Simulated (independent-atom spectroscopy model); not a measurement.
X-ray reflectivity of Ta / CuO / Ir / Si₃N₄ / InP

Simulated: specular X-ray reflectivity by Parratt recursion with Névot-Croce roughness and Henke factors; no beam divergence or background; θ is the grazing angle of incidence, not 2θ. Photon energy 8047.8 eV; layers from the top.

```csv
layer,density (g/cm³),thickness (nm),roughness of its top (nm)
Ta,16.25,45.4,0.95
CuO,5.9,3.65,0.69
Ir,20.99,6.7,0.46
Si₃N₄,2.89,12.1,0.69
InP,4.81,substrate,0.94
```

```tsv
θ (°)	log₁₀ R
0.06	-0.01
0.07	-0.01
0.08	-0.01
0.09	-0.01
0.1	-0.02
0.11	-0.02
0.12	-0.02
0.13	-0.02
0.14	-0.02
0.15	-0.02
0.16	-0.03
0.17	-0.03
0.18	-0.03
0.19	-0.03
0.2	-0.03
0.21	-0.04
0.22	-0.04
0.23	-0.04
0.24	-0.04
0.25	-0.04
0.26	-0.05
0.27	-0.05
0.28	-0.05
0.29	-0.05
0.3	-0.06
0.31	-0.06
0.32	-0.06
0.33	-0.07
0.34	-0.07
0.35	-0.08
0.36	-0.08
0.37	-0.08
0.38	-0.09
0.39	-0.09
0.4	-0.10
0.41	-0.11
0.42	-0.12
0.43	-0.13
0.44	-0.14
0.45	-0.15
```

Away from its ends the grid shows no minima deeper than 0.02 in log₁₀ R, and log₁₀ R is -0.2 at 0.45°.
